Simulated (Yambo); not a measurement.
Yambo run on SiO2 (space group C2/c, No. 15). The wavefunctions are PBEsol (Quantum ESPRESSO, PseudoDojo norm-conserving, 84 Ry, scalar-relativistic) ones on a 2×2×4 mesh (32 occupied bands); a = b = 6.9002 Å, c = 5.0849 Å, α = β = 108.65°, γ = 75.40°.

Yambo input:

```
rim_cut
gw0
dyson
el_el_corr
HF_and_locXC
cohsex
em1s
RandQpts= 1000000
RandGvec= 1 Ry
EXXRLvcs= 84 Ry
VXCRLvcs= 336 Ry
Chimod= "HARTREE"
% BndsRnXs
 1 | 304 |
%
NGsBlkXs= 7 Ry
% LongDrXs
 1.0 | 1.0 | 1.0 |
%
ExtendOut
% QPkrange
 1 | 1 | 32 | 33 |
 7 | 7 | 32 | 32 |
%
```

k points by index: 1 = Γ, 7 = (-0.5, -0.5, 0).

The o-*.qp file then holds:

```
#    K-point    Band    Eo [eV]    E [eV]    E-Eo [eV]    Vxc [eV]    Vnlxc [eV]    Sc|Eo [eV]    Re(Z)    Im(Z)
#
    1    32    -0.101104    -3.911770    -3.810666    -19.85661    -25.84198    2.174698    1.000000    0.000000
    1    33    5.786005    6.309895    0.523890    -8.504224    -4.728588    -3.251745    1.000000    0.000000
    7    32    0.000000    -3.793068    -3.793068    -19.84956    -25.80438    2.161756    1.000000    0.000000
```
(The two width columns are left out.) Convergence of these settings isn't established.

Geometry of the Materials Project entry, not relaxed at this level.

This is not the ordinary phase of the substance.
